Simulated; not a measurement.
A geometry of Si away from equilibrium: the start of the relaxation of a generated cell, Si built in the lonsdaleite structure type. All values below come from r2SCAN (plane waves to 500 eV, PAW, scalar-relativistic). Γ-centred k-mesh 7×7×4 on the run's cell (coarser than for final values), Fermi–Dirac smearing 0.05 eV.

```xyz
4
Lattice="3.6334 0.0000 0.0000 -1.8167 3.1466 0.0000 0.0000 0.0000 6.0600" Properties=species:S:1:pos:R:3 pbc="T T T"
Si     0.0000     2.0977     0.3633
Si     1.8167     1.0489     3.3933
Si     1.8167     1.0489     5.6967
Si     0.0000     2.0977     2.6667
```

Task: What forces act on the atoms (eV/Å)?

Result: 
```
atom    Fx    Fy     Fz
----  ----  ----  -----
Si1   0.00  0.00   0.86
Si2   0.00  0.00   0.86
Si3   0.00  0.00  -0.86
Si4   0.00  0.00  -0.86
```

Task: What is the pressure?

Result: +20.4 GPa, compression positive.

Task: How far above the relaxed end point is this geometry?

Result: 0.17 eV/atom; the path ends in P6₃/mmc (No. 194) (AFLOW prototype A_hP4_194_f (as in C)).

No spin polarisation in the result.

The run could not lose the symmetry of its start; a randomly shaken copy of 8 atoms returns to this structure.

The end of the path is a generated cell of Si: the first start was made by placing the elements on the sites of a structure type, and the end keeps the lonsdaleite structure. Silicon is known in this form (hexagonal silicon, Si-IV), which is metastable; the stable form at ambient conditions is cubic diamond, space group No. 227.
